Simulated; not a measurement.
Mn3Si:
```yaml
crystal:
  lattice:
    - [2.72919, 0.00000, 0.00000]
    - [0.00000, 5.47159, 0.00000]
    - [0.00000, 0.00000, 5.62348]
  atoms:
    - { symbol: Mn, position: [0.00000, 0.75000, 0.74830] }
    - { symbol: Mn, position: [0.00000, 0.75000, 0.25170] }
    - { symbol: Mn, position: [0.50000, 0.50000, 0.00000] }
    - { symbol: Si, position: [0.50000, 0.50000, 0.50000] }
    - { symbol: Mn, position: [0.00000, 0.25000, 0.74830] }
    - { symbol: Mn, position: [0.00000, 0.25000, 0.25170] }
    - { symbol: Mn, position: [0.50000, 0.00000, 0.00000] }
    - { symbol: Si, position: [0.50000, 0.00000, 0.50000] }
```

Relaxed with PBEsol. The run started spin-polarised and ended antiferromagnetic, with the moments of the Mn at z = 0 alternating along b. Special points in fractions of this cell's reciprocal vectors: Γ (0.000, 0.000, 0.000); X (0.500, 0.000, 0.000); S (0.500, 0.500, 0.000); Y (0.000, 0.500, 0.000); Z (0.000, 0.000, 0.500); U (0.500, 0.000, 0.500); R (0.500, 0.500, 0.500); T (0.000, 0.500, 0.500).

Q: List the band energies nearest the Fermi level at these points for PBEsol (plane waves, PAW).

A: In eV from the Fermi level; about four levels below and three above (degenerate sets whole), none deeper than 8.9 eV; points with the same levels are listed once.

```csv
k,below,above
Γ ↑,-1.10 -0.86 -0.84 -0.61,0.05 0.32 0.46
X ↑,-0.88 -0.88 -0.61 -0.21 -0.16,0.11 0.31 0.34
S ↑,-0.86 -0.82 -0.81 -0.41,0.72 0.82 0.99
Y ↑,-0.56 -0.46 -0.37 -0.11,0.01 0.13 0.17
Z ↑,-0.32 -0.30 -0.26 -0.25,0.10 0.23 0.33
U ↑,-0.76 -0.56 -0.37 -0.21,0.50 0.98 1.07
R ↑,-1.21 -0.49 -0.14 -0.11,0.92 0.92 0.95
T ↑,-0.29 -0.25 -0.17 -0.09,0.35 0.40 1.10
```

Space group P4/mmm. The first step of the workflow began from a Materials Project structure, measured or hypothetical; the Crystallography Open Database copy checked does not list it. COD files the formula under space group No. 225, so this cell is another polymorph or a model. Whether it is the stable phase at ambient conditions was not checked. The cell was relaxed with PBEsol under the symmetry of its start, as lowered by the spin order; its stability against distortions is not shown here. The final state is antiferromagnetic, chosen from 5 collinear starts compared on coarse meshes (ties went to the first, and starts can fall back to one state), not a proven ground state. Point labels and valley counts follow the cell and symmetry of the run, lower than the named group.

Potentials: the later of the program's two PAW sets.
